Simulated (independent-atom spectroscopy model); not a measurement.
# X-ray reflectivity of Ga₂O₃ / AlN / CdTe / Si

Simulated: specular X-ray reflectivity by Parratt recursion with Névot-Croce roughness and Henke factors; no beam divergence or background; θ is the grazing angle of incidence, not 2θ. Photon energy 8047.8 eV; layers from the top.

```csv
layer,density (g/cm³),thickness (nm),roughness of its top (nm)
Ga₂O₃,5.87,14.9,0.49
AlN,3.09,49.8,0.4
CdTe,5.2,5.51,0.87
Si,2.33,substrate,0.23
```

| θ (°) | log₁₀ R |
| --- | --- |
| 0.06 | 0.00 |
| 0.07 | 0.00 |
| 0.08 | 0.00 |
| 0.09 | -0.01 |
| 0.1 | -0.01 |
| 0.11 | -0.01 |
| 0.12 | -0.01 |
| 0.13 | -0.01 |
| 0.14 | -0.01 |
| 0.15 | -0.01 |
| 0.16 | -0.01 |
| 0.17 | -0.01 |
| 0.18 | -0.01 |
| 0.19 | -0.01 |
| 0.2 | -0.01 |
| 0.21 | -0.01 |
| 0.22 | -0.02 |
| 0.23 | -0.02 |
| 0.24 | -0.02 |
| 0.25 | -0.02 |
| 0.26 | -0.04 |
| 0.27 | -0.04 |
| 0.28 | -0.05 |
| 0.29 | -0.12 |
| 0.3 | -0.08 |
| 0.31 | -0.09 |
| 0.32 | -0.17 |
| 0.33 | -0.29 |
| 0.34 | -0.24 |
| 0.35 | -0.24 |
| 0.36 | -0.36 |
| 0.37 | -0.67 |
| 0.38 | -0.84 |
| 0.39 | -0.69 |
| 0.4 | -0.74 |
| 0.41 | -1.09 |
| 0.42 | -2.14 |
| 0.43 | -1.81 |
| 0.44 | -1.38 |
| 0.45 | -1.49 |
| 0.46 | -2.24 |
| 0.47 | -2.34 |
| 0.48 | -1.50 |
| 0.49 | -1.29 |
| 0.5 | -1.35 |
| 0.51 | -1.68 |
| 0.52 | -2.05 |
| 0.53 | -1.70 |
| 0.54 | -1.41 |
| 0.55 | -1.35 |
| 0.56 | -1.48 |
| 0.57 | -1.82 |
| 0.58 | -2.19 |
| 0.59 | -2.00 |
| 0.6 | -1.78 |
| 0.61 | -1.75 |
| 0.62 | -1.94 |
| 0.63 | -2.39 |
| 0.64 | -3.12 |
| 0.65 | -2.68 |

The reflectivity stays below one half from 0.36° on. Away from its ends the grid shows 8 minima deeper than 0.02 in log₁₀ R, and log₁₀ R is -2.7 at 0.65°.
